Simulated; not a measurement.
LaAlO₃ in space group R-3c (No. 167; La on 6a, Al on 6b, O on 18e) at seven volumes, plane-wave PAW LDA, shape and atoms relaxed at each. One row is withheld.

```csv
V (Å³/atom),P (GPa),gap on the k-mesh (eV)
9.551,24.23,3.61
9.865,14.81,3.72
10.180,6.82,3.82
10.495,0.00,3.90
10.810,?,?
11.125,-10.79,3.99
11.440,-15.03,4.02
```

Fit the shown pressures and predict the withheld one.

P = (3/2)B₀(x^(7/2) − x^(5/2))[1 + (3/4)(B′ − 4)(x − 1)] with x = (V₀/V)^(2/3). Least squares on the six rows gives V₀ = 10.495 Å³/atom, B₀ = 210 GPa, B′ = 4.31. At V = 10.810, x = 0.9805 and P = -5.83 GPa. The run itself gave -5.82 GPa.

Do the same for the gap.

A parabola in y = ln(V/V₀) gives E_g = 3.90 + (2.2)y + (-9)y² eV; at y = 0.0296 that is 3.95 eV. The run gave 3.95 eV.

The cell was relaxed with LDA under the symmetry of its start. Scalar-relativistic: spin–orbit coupling is off unless named, which matters more the heavier the elements.

Potentials: the later of the program's two PAW sets.
